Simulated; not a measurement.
# A plane-wave run on RbH

Input file of the program:

```yaml
crystal:
  lattice:
    - [0.0, 3.02919, 3.02919]
    - [3.02919, 0.0, 3.02919]
    - [3.02919, 3.02919, 0.0]
  atoms:
    - { symbol: Rb, position: [0.0, 0.0, 0.0] }
    - { symbol: H, position: [0.5, 0.5, 0.5] }
  symmetry: { tolerance: 0.0003 }
kpoints:
  mp_grid: { grid: [8, 8, 8], shift: [0, 0, 0] }
  band_path:
    path:
      - [0.0, 0.0, 0.0]
      - [0.5, 0.0, 0.5]
      - [0.625, 0.25, 0.625]
      - [0.375, 0.375, 0.75]
      - [0.0, 0.0, 0.0]
      - [0.5, 0.5, 0.5]
      - [0.5, 0.25, 0.75]
      - [0.5, 0.0, 0.5]
    npoints: 20
magnetization:
  spin_polarized: false
scf:
  occupations: { method: fermi_dirac }
  lower_state_search: "off"
  max_iter: 200
hamiltonian:
  pseudopotentials: { kind: paw }
  xc: pbe
basis:
  ecutwfc: 420
  fft_grid_basis: typed
output:
  forces: true
  stress: true
  eigenvalues: true
  bader: true
  populations: true
  elf: true
  write_potential: true
  volumetric_format: npy
  dos:
    e_range: [-12, 8]
    de: 0.05
    projected: { site_lists: { H: [H], Rb: [Rb] } }
checkpoint:
  read: saved_state
```

Command:

```sh
dft run input.yaml --threads 1 --pin off --max-ram 2560MiB --backend cpu --events-out ev --progress --plain --runs-dir out
```

The run starts from an earlier solution of this cell. 

Excerpt of what it printed:

```
Free energy (F): -3283.5420 eV
Harris-Foulkes:  -3283.5420 eV  (|F-HF|=1.85e-6)
Internal energy: -3283.5420 eV  (E = F + TS)
E sigma→0 (E₀):  -3283.5420 eV
Entropy (-TS):    0.0000 eV (-0.000 meV/atom)
Fermi energy:    3.6111 eV
--- Stress (GPa, compression-positive) ---
       -0.0427       0.0000       0.0000
        0.0000      -0.0427       0.0000
        0.0000       0.0000      -0.0427
  P = ⅓ Tr σ = -0.0427 GPa (-0.427 kbar)
--- Bader charges: 2 sites ---
  site symbol  charge [e]  shift [e]
     0     Rb      0.7536     0.0000
     1      H     -0.7536     0.0000
```

Origin: a database entry at a rescaled volume.

It took 8.9 s on 1 thread of Arm Neoverse V1, with other jobs on the host, peak memory 0.31 GiB, starting from a saved density.
